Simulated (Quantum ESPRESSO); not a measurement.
Field gradients of LiHO from PBE PAW (JTH datasets; density from pw.x of a modified build of Quantum ESPRESSO, gradients reconstructed from it by a script), 30 Ha, k-mesh 5×6×6 through Γ:

```
CELL_PARAMETERS angstrom
      4.55613     0.00000     0.00000
      0.00000     2.52281     2.51349
      0.00000    -2.52281     2.51349
ATOMIC_POSITIONS crystal
  Li 0.50000 0.46007 0.46007
  Li 0.50000 0.96007 0.96007
  H  0.10306 0.42044 0.92044
  H  0.89694 0.92044 0.42044
  O  0.31016 0.45834 0.95834
  O  0.68984 0.95834 0.45834
```
The cell comes from the Materials Project (a computed structure). It is LiHO in Aem2; whether this form has been observed was not checked. Stability against distortions was not tested. Forces on the atoms reach 0.40 eV/Å at this level.

Vzz is the sum of three terms, each taken along its main axis: the smooth valence density, the ions (nucleus and frozen core) with the augmentation charges of all other spheres, and the all-electron minus smooth density in the atom's own sphere. The split hangs on the datasets.  Cores are frozen. Against all-electron runs on small test molecules, this scheme's |Vzz| missed by −3 to +1 % on H, −2 to +6 % on O.

```json
[
 {"site": "H (atoms 3, 4)", "smooth valence density": "-1.364", "ions and other spheres": "1.849", "own sphere": "?", "Vzz (a.u.)": "?"},
 {"site": "O (atoms 5, 6)", "smooth valence density": "0.091", "ions and other spheres": "0.248", "own sphere": "?", "Vzz (a.u.)": "?"}
]
```

Q: Complete the blanks.

A: 
- H (atoms 3, 4), own sphere: -0.004
- H (atoms 3, 4), Vzz (a.u.): 0.482
- O (atoms 5, 6), own sphere: 1.038
- O (atoms 5, 6), Vzz (a.u.): 1.378
